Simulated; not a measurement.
K$_{3}$AuO (anti-perovskite, Pm-3m) at seven volumes, PBE in a plane-wave PAW code, scaled uniformly. One row is withheld.

```tsv
V (Å³/atom)	P (GPa)
27.323	2.17
28.223	1.33
29.124	?
30.025	0.00
30.926	-0.51
31.826	-0.95
32.727	-1.32
```

Task: Fit the shown pressures and predict the withheld one.

Result: P = (3/2)B₀(x^(7/2) − x^(5/2))[1 + (3/4)(B′ − 4)(x − 1)] with x = (V₀/V)^(2/3). Least squares on the six rows gives V₀ = 30.030 Å³/atom, B₀ = 18.6 GPa, B′ = 4.47. At V = 29.124, x = 1.0206 and P = 0.61 GPa. The run itself gave 0.61 GPa.

The workflow started from an entry of the Crystallography Open Database (COD). Its standing as an ambient phase is unchecked. The PBE relaxation kept the symmetry of its start; whether a distortion lowers the energy is not shown. Scalar-relativistic: spin–orbit coupling is off unless named, which matters more the heavier the elements.

Potentials: the later of the program's two PAW sets.
